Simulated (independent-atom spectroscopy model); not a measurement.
## X-ray reflectivity of ZnO / MgF₂ / GaP / GaAs

Calculated: specular X-ray reflectivity by Parratt recursion with Névot-Croce roughness and Henke factors; no beam divergence or background; θ is the grazing angle of incidence, not 2θ. Photon energy 8047.8 eV; layers from the top.

```
layer  density (g/cm³)  thickness (nm)  roughness of its top (nm)
  ZnO             5.08            9.76                       0.88
 MgF₂             2.99             2.5                       0.83
  GaP              4.1            12.4                       0.83
 GaAs             5.32       substrate                       0.67
```

```
θ (°)  log₁₀ R
 0.09    -0.01
 0.13    -0.01
 0.17    -0.01
 0.21    -0.02
 0.25    -0.03
 0.29    -0.16
 0.33    -0.44
 0.37    -0.94
 0.41    -1.27
 0.45    -1.36
 0.49    -1.76
 0.53    -2.65
 0.57    -2.81
 0.61    -2.58
 0.65    -2.71
 0.69    -2.71
 0.73    -2.56
 0.77    -2.58
 0.81    -2.83
 0.85    -3.33
 0.89    -3.82
 0.93    -3.92
 0.97    -4.25
 1.01    -4.50
 1.05    -3.92
 1.09    -3.69
 1.13    -3.76
 1.17    -4.06
 1.21    -4.41
 1.25    -4.49
 1.29    -4.60
 1.33    -5.07
 1.37    -6.53
 1.41    -5.28
 1.45    -5.00
 1.49    -5.15
 1.53    -5.56
 1.57    -5.58
 1.61    -5.39
 1.65    -5.47
 1.69    -5.91
 1.73    -6.86
 1.77    -6.41
 1.81    -6.22
 1.85    -6.55
 1.89    -8.08
 1.93    -6.93
 1.97    -6.56
 2.01    -6.69
 2.05    -7.27
 2.09    -7.67
 2.13    -7.12
 2.17    -7.06
 2.21    -7.37
 2.25    -8.21
 2.29    -8.41
 2.33    -8.01
 2.37    -8.26
```

The reflectivity stays below one half from 0.33° on. Away from its ends the grid shows 9 minima deeper than 0.02 in log₁₀ R, and log₁₀ R is -8.3 at 2.37°.
